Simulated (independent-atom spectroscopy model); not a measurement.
## Microprobe k-ratios of Ba₅Hf₂N₆

Material: Ba₅Hf₂N₆, density 5.98 g/cm³ (from a DFT-relaxed cell). Simulated microprobe data: single-scattering Monte Carlo (8000 tracks, Dirac elastic cross sections, Joy-Luo stopping), k-ratios against notional pure-element standards, absorption on the way out, no fluorescence or Coster-Kronig feeding. H to Be give no line. Absorption of lines under 1 keV comes from tables that are poor there, so their k-ratios are uncertain by tens of per cent; lines near an edge of the matrix are ill-defined too.

Beam 25 keV at normal incidence, take-off angle 52.5°.

```csv
line,mass share (%),k-ratio,k / mass fraction,escaping fraction,mean depth (nm)
Ba Lα,60.9,0.571,0.94,0.83,630
Hf Lα,31.7,0.287,0.91,0.90,550
N Kα,7.5,0.0351,0.47,0.13,760
```

Run: 3.5 s of CPU time on 1 thread of Intel(R) Xeon(R) Processor @ 2.60GHz (shared host), peak memory 0.87 GiB. The time includes the standards where they had not yet been cached.
